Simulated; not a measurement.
A starting guess for Ge$_{2}$Rh:

```yaml
crystal:
  lattice:
    - [1.81856, -7.17673, 0.00000]
    - [1.81856, 7.17673, 0.00000]
    - [0.00000, 0.00000, 3.57861]
  atoms:
    - { symbol: Ge, position: [0.93900, 0.06100, 0.75000] }
    - { symbol: Ge, position: [0.06100, 0.93900, 0.25000] }
    - { symbol: Ge, position: [0.25000, 0.75000, 0.75000] }
    - { symbol: Ge, position: [0.75000, 0.25000, 0.25000] }
    - { symbol: Rh, position: [0.60400, 0.39600, 0.75000] }
    - { symbol: Rh, position: [0.39600, 0.60400, 0.25000] }
```

Problem. What pressure and largest force component does PBE in a plane-wave PAW code find here?

Solution. 9.2 GPa and 0.69 eV/Å.

Problem. Cell and atoms are relaxed under the start's symmetry. What changes?

Solution. The volume grows by 3.2 % and the energy changes by -225 meV/atom; space group Cmcm. Structure at the end of this first relaxation, on a coarse k-mesh:
```yaml
crystal:
  lattice:
    - [1.56792, -6.33851, 0.00000]
    - [1.56792, 6.33851, 0.00000]
    - [0.00000, 0.00000, 4.85188]
  atoms:
    - { symbol: Ge, position: [0.94506, 0.05494, 0.75000] }
    - { symbol: Ge, position: [0.05494, 0.94506, 0.25000] }
    - { symbol: Ge, position: [0.27325, 0.72675, 0.75000] }
    - { symbol: Ge, position: [0.72675, 0.27325, 0.25000] }
    - { symbol: Rh, position: [0.61529, 0.38471, 0.75000] }
    - { symbol: Rh, position: [0.38471, 0.61529, 0.25000] }
```

A made-up cell: these elements were put on the sites of a structure type; neither database checked (COD, Materials Project) lists it. Whether it is the stable phase at ambient conditions was not checked. Symmetry was held in the PBE relaxation; whether a distortion lowers the energy is not shown. No spin polarisation was allowed.

Potentials: the later of the program's two PAW sets.
